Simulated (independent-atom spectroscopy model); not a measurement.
## Pr₃GaFeS₇: ion backscattering

Material: Pr₃GaFeS₇, density 4.815 g/cm³ (from a DFT-relaxed cell). Simulated ion backscattering from a thin film (Rutherford cross sections with L'Ecuyer screening, mean atomic weights, no energy loss or resonances); ideal resolution, and atoms about as light as the ion give no peak.

Conditions: 0.3 MeV ¹H ions, scattering angle 170°.

```
energy (keV)  assignment  relative intensity  kinematic factor  cross section (b/sr)
       264.8           S                17.7            0.8827                  3.71
       279.3          Fe                 6.6            0.9309                  9.75
       283.3          Ga                 9.4            0.9443                  13.8
       291.6          Pr               100.0            0.9720                  49.0
```
